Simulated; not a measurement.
# PaS (NiAs-type structure)

Method: PBE, scalar-relativistic; collinear spin; PAW, 420 eV, Γ-centred 8×8×2 mesh, 0.05 eV Gaussian smearing; PAW files: the program's generated set soft_2.

```xyz
8
Lattice="3.4966 0.0000 0.0000 -1.7483 3.0282 0.0000 0.0000 0.0000 15.7762" Properties=species:S:1:pos:R:3 pbc="T T T"
Pa    0.0000    0.0000    0.0000
Pa    0.0000    0.0000    3.9440
S     0.0000    2.0188    1.9720
S     1.7483    1.0094    5.9161
Pa    0.0000    0.0000    7.8881
Pa    0.0000    0.0000   11.8321
S     0.0000    2.0188    9.8601
S     1.7483    1.0094   13.8041
```

This is a trial structure: such lanthanide and actinide compounds mostly take the rock-salt structure.

Starting moments: Pa 0.05 μB on each such atom, all parallel.

The cell above (space group P6_3/mmc at a tolerance of 0.05 Å) comes from a relaxation within its symmetry on a finer mesh. All atoms were then moved at random (spread 0.15 Å) and the cell was relaxed without symmetry at fixed volume.

A non-hydrostatic stress of up to 0.9 GPa remains in this cell.

Task: Is the structure a local minimum under this test?

Result: It returns: the energy ends 0.4 meV/atom under the undisturbed cell and space group P6_3/mmc is found again (tolerance 0.05 Å). The test covers only distortions that fit this cell.

For elements this heavy, spin–orbit coupling would shift levels and gaps; it isn't included here. The starting moments died out; a magnetic state reached from other starts isn't excluded. The k-mesh is coarse, so small energy differences aren't converged.

Wall-clock times with 8 atoms in the input, where recorded: PBE single point, 35 s; PBE fixed-volume relaxation, 8.6 min. They ran on 2 threads of Arm Neoverse V1. Launch command: `dft run input.yaml --threads 2 --pin off --max-ram 3072MiB --backend cpu --events-out ev --progress --plain --runs-dir out`. Each time covers all that its run computed. The hosts were shared, and the program was a development build.
